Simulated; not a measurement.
Task: LaSi₂ in space group I4_1/amd (No. 141; La on 4b, Si on 8e) is relaxed with r²SCAN in a plane-wave PAW code. What lattice parameters of the conventional cell result?

Result: a = 4.373 Å, c = 13.714 Å.

Task: Give the free coordinates with the occupied sites.

Result: In one choice of origin and axes:

| atom | site | symmetry | x | y | z |
|---|---|---|---|---|---|
| La | 4b | -4m2 | 0.0000 | 0.0000 | 0.5000 |
| Si | 8e | 2mm. | 0.0000 | 0.0000 | 0.0851 |

Task: Is it a metal or does it have a gap at this level?

Result: No gap at this level.

The first step of the workflow began from a Materials Project structure, measured or hypothetical; the Crystallography Open Database files this formula in space group No. 141, but the cells were not matched. Whether it is the stable phase at ambient conditions was not checked. The cell was relaxed with r²SCAN under the symmetry of its start; its stability against distortions is not shown here. Scalar-relativistic: spin–orbit coupling is off unless named, which matters more the heavier the elements.

Potentials: the later of the program's two PAW sets.
